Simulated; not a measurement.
**Kick test of a cell of Tb₂Si**

The structure comes from a generated guess, relaxed at this level; another structure or a mixture of phases may lie lower.

These are results of DFT PBE, scalar-relativistic, plane waves, PAW, and for the lanthanide a 4f-in-core norm-conserving potential, not measurements. Plane waves to 690 eV, a k mesh through Γ of 10×10×10 on the computed 3-atom cell and Gaussian smearing (0.10 eV); no spin polarisation.

The cell below (3 atoms, space group Fm-3m (No. 225)) is relaxed within its symmetry.

```xyz
3
Lattice="0.0000 3.4361 3.4361 3.4361 0.0000 3.4361 3.4361 3.4361 0.0000" Properties=species:S:1:pos:R:3 pbc="T T T"
Tb    5.1542    5.1542    5.1542
Tb    1.7181    1.7181    1.7181
Si    0.0000    0.0000    0.0000
```

For the test a repeat of it with 6 atoms (edges 4.86, 4.86, 8.42 Å) was strained at random (σ = 1.5 % a component), the atoms were moved at random (σ = 0.15 Å), and all was relaxed again on a coarse 6×6×6 mesh (in the run’s order of axes) with 0.20 eV smearing, with no symmetry imposed.

**Question.** What happens?

**Answer.** It returns, within 1 meV/atom of the unmoved cell on that mesh and with the same symmetry when read at 0.1 Å (P-1 at 0.01 Å, so small strains and shifts remain). No instability shows in this cell; modes of other wave vectors, which need another repeat, aren't tested.

The lanthanide is trivalent by construction, without f bands, f moments or other valences.

Wall times, where recorded: PBE single point (6 atoms), 12 s; PBE cell relaxation (2 runs, 3 to 6 atoms), 8.6 s to 4.7 min each. They ran on one thread of Intel Xeon 6975P-C (Granite Rapids). Launch command: `dft run input.yaml --threads 1 --pin off --max-ram 2816MiB --backend cpu --events-out ev --progress --plain --runs-dir out`. The times give a sense of scale, and aren't a controlled comparison. The hosts were shared with other jobs. The program was a development build.
